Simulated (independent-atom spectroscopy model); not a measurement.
## LuTiGe: electron backscattering and penetration

Material: LuTiGe, density 8.22 g/cm³ (from a DFT-relaxed cell). Simulated by single-scattering Monte Carlo in a thick homogeneous target (6000 tracks per energy, so values carry statistical noise): Dirac partial-wave elastic cross sections of free atoms and continuous slowing down by the Joy-Luo formula, without straggling or secondary electrons. Tracks are followed down to 3 % of the beam energy or 100 eV, whichever is larger.

Beam tilt 0° from the normal.

| beam (keV) | backscatter coefficient | mean exit energy / beam energy | depth holding 99 % of tracks (nm) | median deposition depth (nm) | radius holding 90 % of exits (nm) |
| --- | --- | --- | --- | --- | --- |
| 7 | 0.37 | 0.73 | 220 | 67 | 110 |
| 15 | 0.40 | 0.74 | 750 | 220 | 410 |
| 20 | 0.40 | 0.74 | 1200 | 340 | 640 |

Run: 1.2 s of CPU time on 1 thread of Intel(R) Xeon(R) Processor @ 2.60GHz (shared host), peak memory 0.87 GiB.
